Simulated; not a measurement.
Crystals of one structure type (fcc (Cu type)), relaxed and computed with DFT-PBEsol with PAW potentials.

| crystal | a (Å) | spin order, net moment (μB/atom) |
|---|---|---|
| Li | 4.322 | not spin-polarised |
| Al | … | not spin-polarised |
| Ni | 3.464 | ferromagnetic; net 0.63 |
| Cu | 3.563 | not spin-polarised |
| Sr | 5.919 | not spin-polarised |
| Pd | 3.875 | not spin-polarised |
| Cs | 7.569 | not spin-polarised |
| Pb | 4.935 | not spin-polarised |

Complete the blanks.


- Al, a (Å): 4.014

Spin orders computed, not proven ground states: Ni, fcc (Cu type) ferromagnetic. Not the usual ambient phase: Li, fcc (Cu type); Cs, fcc (Cu type). All cells were relaxed under the symmetry of their starts (and spin orders); stability against distortions was not tested throughout. Named crystals with no word on spin ran without spin polarisation. Spin–orbit coupling is left out wherever it is not named.

Potentials: the earlier of the program's two PAW sets. The files were generated under PBE; for other functionals the program regenerates the frozen cores, and for LDA and PBEsol the local potential too.
